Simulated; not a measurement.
FeBiO₃ in space group R3c (No. 161; Fe on 6a, Bi on 6a, O on 18b) under volume change, the unnamed program at the PBE level (PAW), shape and atoms relaxed at each volume.

```tsv
V (Å³/atom)	E − E(relaxed) (meV/atom)	P (GPa)	gap on the k-mesh (eV)
11.647	36.5	11.28	0.75
12.031	…	…	…
12.415	3.5	3.02	1.01
12.799	0.0	0.00	1.09
13.183	…	…	…
13.567	10.7	-4.05	1.16
13.951	21.8	-5.20	1.17
```

Q: Some entries are withheld; supply them.

A: 
- 12.031, E − E(relaxed) (meV/atom): 15.0
- 12.031, P (GPa): 6.76
- 12.031, gap on the k-mesh (eV): 0.90
- 13.183, E − E(relaxed) (meV/atom): 2.9
- 13.183, P (GPa): -2.34
- 13.183, gap on the k-mesh (eV): 1.13

Q: What does a third-order Birch–Murnaghan fit give for V₀, B₀ and B′?

A: V₀ = 12.80 Å³/atom, B₀ = 85.3 GPa, B′ = 7.4.

Q: How does the gap respond to pressure near equilibrium?

A: dE_g/d ln V ≈ 2.2 eV, so dE_g/dP = −(dE_g/d ln V)/B₀ ≈ -25 meV/GPa (for the gap sampled on this mesh).

The PBE relaxation kept the symmetry of its start, as lowered by the spin order. Spin order of the final state: antiferromagnetic, chosen from 4 collinear starts compared at one fixed structure (ties went to the first, and starts can fall back to one state), not a proven ground state. Textbook magnetic order: antiferromagnetic. No Hubbard U is applied. Spin–orbit coupling is left out wherever it is not named.

Potentials: the earlier of the program's two PAW sets.
